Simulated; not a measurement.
**AcBi in the zincblende structure**

Method: PBE, scalar-relativistic; no spin polarisation; PAW, 600 eV, 8×8×8 k-mesh, Gaussian smearing of 0.05 eV. The datasets are the program's generated set soft_2.

```
CELL_PARAMETERS angstrom
0.00000 3.82719 3.82719
3.82719 0.00000 3.82719
3.82719 3.82719 0.00000
ATOMIC_POSITIONS crystal
Ac 0.00000 0.00000 0.00000
Bi 0.25000 0.25000 0.25000
```

This is a trial structure made by placing the elements on a prototype's sites, so it needn't be the stable form.

Task: Which orbitals make up the states within about 0.6 eV of each band edge?

Result: Valence edge: Bi 6p 67 %, Ac 6d 26 %. Conduction edge: Ac 6d 84 %. Shares are among the projected shells; the gap is 0.89 eV.

Density of states (tetrahedra, averaged over 0.5 eV; states/eV per cell of 2 atoms; energy in eV from the Fermi level; projections on Löwdin-orthogonalised atomic orbitals, summed over sites):

```tsv
E	total	Ac 6d	Bi 6p	Ac 5f	Ac 7s	Bi 6s
-2.10	2.8	0.6	1.5	0.1	0.6	0.0
-1.60	1.2	0.2	0.7	0.0	0.2	0.0
-1.10	5.8	2.0	3.5	0.2	0.0	0.0
-0.60	2.2	0.4	1.6	0.1	0.0	0.0
-0.10	0.0	0.0	0.0	0.0	0.0	0.0
0.40	0.0	0.0	0.0	0.0	0.0	0.0
0.90	1.4	1.1	0.0	0.1	0.1	0.0
1.40	1.8	1.3	0.1	0.1	0.1	0.0
1.90	3.3	2.5	0.2	0.2	0.2	0.0
2.40	5.3	3.9	0.3	0.5	0.3	0.0
2.90	1.5	0.7	0.1	0.3	0.3	0.1
3.40	4.1	2.0	0.3	1.1	0.3	0.1
3.90	5.8	1.7	0.4	2.9	0.3	0.1
```

Formal charges Ac³⁺, Bi³⁻ balance and leave closed shells on every ion, so a band insulator is expected, and the gap is 0.89 eV.

Spin–orbit coupling, left out here, shifts 6p levels by as much as this gap and could close it. The valence edge mixes anion p with metal states, so the bond is partly covalent and the gap isn't a plain transfer from Bi to Ac.

Semilocal functionals underestimate band gaps, commonly by a third or more. Scalar-relativistic only: spin–orbit splittings of the heavy atoms' levels are missing.

The PBE single point behind this (2 atoms in its input) took 1.8 min of wall time on 2 threads (processor not recorded). The program was a development build.
